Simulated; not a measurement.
LiF:
```
CELL_PARAMETERS angstrom
      0.00000     2.15588     2.15588
      2.15588     0.00000     2.15588
      2.15588     2.15588     0.00000
ATOMIC_POSITIONS crystal
  F  0.25000 0.25000 0.25000
  Li 0.00000 0.00000 0.00000
```

x, y and z are the axes in which the lattice vectors are written.

### Question
Give the high-frequency dielectric tensor and the Born effective charge tensors of the independent atoms from DFPT, plane-wave PAW PBEsol.

### Answer

ε∞:
```
1.90  0.00  0.00
0.00  1.90  0.00
0.00  0.00  1.90
```
Z* of atom 1 (F), rows: field, columns: displacement, in e:
```
-0.98   0.00   0.00
 0.00  -0.98   0.00
 0.00   0.00  -0.98
```
Z* of atom 2 (Li), rows: field, columns: displacement, in e:
```
0.98  0.00  0.00
0.00  0.98  0.00
0.00  0.00  0.98
```

Space group F-43m (zinc blende). The start of the workflow was typed in or built on a structure type; neither database checked (COD, Materials Project) lists it. It is not the phase usual at ambient conditions (space group No. 225). The cell was relaxed with PBEsol under the symmetry of its start; phonons on a q-mesh show no instability.

Potentials: the later of the program's two PAW sets.
